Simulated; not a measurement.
Ba₂HfO₄:
```yaml
crystal:
  lattice:
    - [-2.07339, 2.07339, 6.66705]
    - [2.07339, -2.07339, 6.66705]
    - [2.07339, 2.07339, -6.66705]
  atoms:
    - { symbol: Ba, position: [0.35264, 0.35264, 0.00000] }
    - { symbol: Ba, position: [0.64736, 0.64736, 0.00000] }
    - { symbol: Hf, position: [0.00000, 0.00000, 0.00000] }
    - { symbol: O, position: [0.50000, 0.00000, 0.50000] }
    - { symbol: O, position: [0.00000, 0.50000, 0.50000] }
    - { symbol: O, position: [0.15739, 0.15739, 0.00000] }
    - { symbol: O, position: [0.84261, 0.84261, 0.00000] }
```

Relaxed with PBEsol. Special points in fractions of this cell's reciprocal vectors: Γ (0.000, 0.000, 0.000); X (0.000, 0.000, 0.500); P (0.250, 0.250, 0.250); N (0.000, 0.500, 0.000); M (0.500, 0.500, -0.500); S (0.274, 0.726, -0.274); S0 (-0.274, 0.274, 0.274); R (-0.048, 0.048, 0.500); G (0.500, 0.500, -0.048).

**Question.** List the band energies nearest the valence-band maximum at these points for the unnamed program at the PBEsol with spin–orbit coupling level (PAW).

**Answer.** In eV from the valence-band maximum; about four levels below and three above (degenerate sets whole), none deeper than 8.9 eV; points with the same levels are listed once.

| k | below | above |
|---|---|---|
| Γ | -0.25 -0.25 -0.12 -0.12 | 3.37 3.37 3.98 3.98 |
| X | -0.45 -0.45 -0.19 -0.19 | 4.41 4.41 4.94 4.94 |
| P | -0.33 -0.33 -0.33 -0.33 | 4.65 4.65 4.67 4.67 |
| N | -0.39 -0.39 -0.25 -0.25 | 4.94 4.94 5.25 5.25 |
| M | -0.29 -0.29 -0.15 -0.15 | 3.35 3.35 3.41 3.41 |
| S | -0.47 -0.47 -0.28 -0.28 | 4.99 4.99 5.31 5.31 |
| R | -0.43 -0.43 -0.20 -0.20 | 4.45 4.45 4.93 4.93 |

Space group I4/mmm. The first step of the workflow began from a Materials Project structure, measured or hypothetical; the Crystallography Open Database copy checked does not list it. Its standing as an ambient phase is unchecked. Symmetry was held in the PBEsol relaxation; whether a distortion lowers the energy is not shown. No spin polarisation was allowed.

Potentials: the later of the program's two PAW sets.
